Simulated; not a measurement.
With the unnamed program at the PBE level (PAW), Bi2TeSe2 in the trigonal phase (R-3m; Bi on 6c, Te on 3a, Se on 6c) relaxes to a = 4.282 Å, c = 31.557 Å. Te has 6 nearest neighbours from 3.27 Å (octahedral); Se has 3 nearest neighbours from 2.90 Å (trigonal pyramidal). Against the elements it lies at -0.31 eV/atom, with no fitted shifts.

The Kohn–Sham gap is 0.90 eV (indirect). The electron mass is 0.091, 0.091, 2.6 mₑ (principal values). The hole mass is 0.48, 0.96, 1.5 mₑ (principal values).

The first step of the workflow began from a Materials Project structure, measured or hypothetical; the Crystallography Open Database files this formula in space group No. 166, but the cells were not matched. Its standing as an ambient phase is unchecked. The PBE relaxation kept the symmetry of its start; its stability against distortions is not shown here. A crystal of weakly bound layers computed without a dispersion correction: the cell and the soft elastic constants depend strongly on that. The references are the lowest solids computed at this level, not always the standard phases. Scalar-relativistic: spin–orbit coupling is off unless named, which matters more the heavier the elements.

Potentials: the later of the program's two PAW sets.
